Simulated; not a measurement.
Input:

Ca₄Sb₂O:
```xyz
7
Lattice="-2.3199 2.3199 8.0618 2.3199 -2.3199 8.0618 2.3199 2.3199 -8.0618" Properties=species:S:1:pos:R:3 pbc="T T T"
Ca     0.0000     0.0000    10.7198
Ca     0.0000     0.0000     5.4038
Ca     2.3199     0.0000     0.0000
Ca     0.0000     2.3199     0.0000
Sb     0.0000     0.0000    13.8747
Sb     0.0000     0.0000     2.2489
O      0.0000     0.0000     8.0618
```

This is the PBEsol-relaxed structure. x, y and z are the axes in which the lattice vectors are written.

Question: All from the unnamed program at the PBEsol level (PAW), unless another level is named. Predict the smallest direct gap on the standard path.

Answer: 1.10 eV.

Question: Predict the electron effective mass with spin–orbit coupling.

Answer: 0.14, 0.14, 1.1 mₑ (principal values).

Question: Give the hole effective mass, band 1 of 2 at the edge.

Answer: 0.58 along x, 0.76 along z (mₑ).

Question: Predict the gap with spin–orbit coupling.

Answer: 0.63 eV.

Space group I4/mmm. The first step of the workflow began from a Materials Project structure, measured or hypothetical; the Crystallography Open Database files this formula in space group No. 139, but the cells were not matched. Its standing as an ambient phase is unchecked. Symmetry was held in the PBEsol relaxation; whether a distortion lowers the energy is not shown. Spin–orbit coupling is left out wherever it is not named.

Potentials: the later of the program's two PAW sets.
